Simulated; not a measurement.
Values for one crystal, relaxed and computed with an electronic-structure code at the PBEsol level (PAW); other levels are named.

| Quantity | Value |
|---|---|
| Volume per atom | 25.25 Å³ |
| Band gap | 1.37 eV (direct) |
| Electron effective mass with spin–orbit coupling | 0.11, 0.11, 0.18 mₑ (principal values) |
| Hole effective mass, band 2 of 2 at the edge | 0.12 along x, 0.64 along z (mₑ) |
| Valence-band maximum | at Γ |
| Conduction-band minimum | at Γ |
| Electronic dielectric constant ε∞ (DFPT) | 7.79 (xx = yy), 7.82 (zz) |

Q: Pick the material that matches.
(A) GaN, zinc blende
(B) ZnCd3S4, P-43m (Zn on 1a, Cd on 3c, S on 4e)
(C) GaN, rock salt
(D) CdGa2Se4, I-4 (Cd on 2a, Ga on 2d, Ga on 2b, Se on 8g)

A: D, CdGa2Se4, I-4 (Cd on 2a, Ga on 2d, Ga on 2b, Se on 8g)

The workflow started from a Materials Project entry (that database holds measured and hypothetical structures alike); the Crystallography Open Database files this formula in space group No. 82, but the cells were not matched. Its standing as an ambient phase is unchecked. The PBEsol relaxation kept the symmetry of its start; whether a distortion lowers the energy is not shown. Spin–orbit coupling is left out wherever it is not named.

Potentials: the later of the program's two PAW sets.
